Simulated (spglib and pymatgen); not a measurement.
```cif
data_Fe2Te4
_chemical_formula_sum 'Fe2 Te4'
_space_group_name_H-M_alt 'Pnnm'
_space_group_IT_number 58
_space_group_name_Hall '-P 2 2n'
_cell_length_a 5.24405
_cell_length_b 6.24277
_cell_length_c 3.87446
_cell_angle_alpha 90.000
_cell_angle_beta 90.000
_cell_angle_gamma 90.000
loop_
_atom_site_label
_atom_site_type_symbol
_atom_site_symmetry_multiplicity
_atom_site_Wyckoff_symbol
_atom_site_fract_x
_atom_site_fract_y
_atom_site_fract_z
_atom_site_occupancy
Fe1 Fe 2 a 0.00000 0.00000 0.00000 1
Te1 Te 4 g 0.22433 0.36279 0.00000 1
```

Task: How many optical modes are there at Γ, of which symmetry, and which show in IR and Raman spectra?

Result: Point group mmm, 6 atoms in the primitive cell, 18 modes. Γ = 2Ag + 2B1g + B2g + B3g + 2Au + 2B1u + 4B2u + 4B3u. Acoustic: B1u + B2u + B3u. IR active: B1u + 3B2u + 3B3u. Raman active: 2Ag + 2B1g + B2g + B3g. Silent: 2Au. (Labels as in phonopy's character tables, standard setting.)

Coordinates from mp-19880 of the Materials Project (computed, not measured). By spglib and pymatgen, symprec 0.01 Å.
